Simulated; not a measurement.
Here is the system:

In2Au:
```xyz
3
Lattice="0.0000 3.3457 3.3457 3.3457 0.0000 3.3457 3.3457 3.3457 0.0000" Properties=species:S:1:pos:R:3 pbc="T T T"
Au     0.0000     0.0000     0.0000
In     1.6728     1.6728     1.6728
In     5.0185     5.0185     5.0185
```

This is the PBE-relaxed structure.

Q: All from the unnamed program at the PBE level (PAW), unless another level is named. Predict the density of states at the Fermi level.

A: 0.35 states/eV per atom (mean over ±0.08 eV).

Q: And the formation energy from the elements (no fitted shifts)?

A: -0.24 eV/atom.

Space group Fm-3m (fluorite or antifluorite type). The workflow started from an entry of the Crystallography Open Database (COD). Whether it is the stable phase at ambient conditions was not checked. The cell was relaxed with PBE under the symmetry of its start; its stability against distortions is not shown here. The references are the lowest solids computed at this level, not always the standard phases. Scalar-relativistic: spin–orbit coupling is off unless named, which matters more the heavier the elements.

Potentials: the later of the program's two PAW sets.
